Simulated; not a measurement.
# A vibration from a frozen displacement in Sn3Bi

Level of theory: DFT PBEsol, scalar-relativistic, plane waves, PAW. Settings: plane waves to 420 eV, k-mesh 10×10×10 (Γ-centred), Gaussian smearing 0.15 eV. Spin–orbit coupling is left out, which matters for the heavy elements here. No spin polarisation. Energies are free energies at this smearing, counted from the undisturbed cell; pressure is positive in compression.

Reference structure (relaxed at this level; it needn't be the usual structure):

```yaml
crystal:
  lattice:
    - [4.79475, 0.00000, 0.00000]
    - [0.00000, 4.79475, 0.00000]
    - [0.00000, 0.00000, 4.79475]
  atoms:
    - { symbol: Sn, position: [0.00000, 0.50000, 0.50000] }
    - { symbol: Sn, position: [0.50000, 0.00000, 0.50000] }
    - { symbol: Sn, position: [0.50000, 0.50000, 0.00000] }
    - { symbol: Bi, position: [0.00000, 0.00000, 0.00000] }
```

Atom 4 (Bi) is moved by x along the Cartesian unit vector (0.000, 0.000, 1.000); the cell and all other atoms stay fixed. The cell's volume is 110.23 Å³; the moved atoms weigh 208.980 u together and the others 356.130 u.

```csv
x (Å),ΔE (meV/cell),total force on the moved atoms along the move (eV/Å),pressure (GPa)
-0.1000,7.09,0.1432,0.1380
-0.0600,2.54,0.0848,0.0795
-0.0200,0.28,0.0281,0.0504
0.0000,0.00,0.0000,0.0468
0.0400,1.12,-0.0563,0.0613
0.0800,4.52,-0.1137,0.1051
```

Task: What frequency belongs to this motion?

Result: The force constant is k = −dF/dx = 1.406 eV/Å², from the parabola through x = -0.0200, 0 and 0.0400. In every cell the moved atoms swing against the rest, so the mass is μ = m₁m₂/(m₁ + m₂) = 131.698 u, and ν̃ = 521.5 cm⁻¹ × √(|k|/μ) = 54 cm⁻¹. The pattern needn't be a normal mode: ν̃² is then a weighted mean of the squared nonzero frequencies at the zone centre of this cell, so it lies between the lowest and the highest of them.

Task: How far does the harmonic law reach?

Result: At x = -0.100 Å, kx²/2 = 7.03 meV against the computed 7.09 meV (+0.8 %): the well is still close to harmonic there.

In a metal these slopes depend on the k mesh and the smearing.

Cost: 6 runs of about 4.9 core-minutes in all, on Arm Neoverse V1 (shared hosts).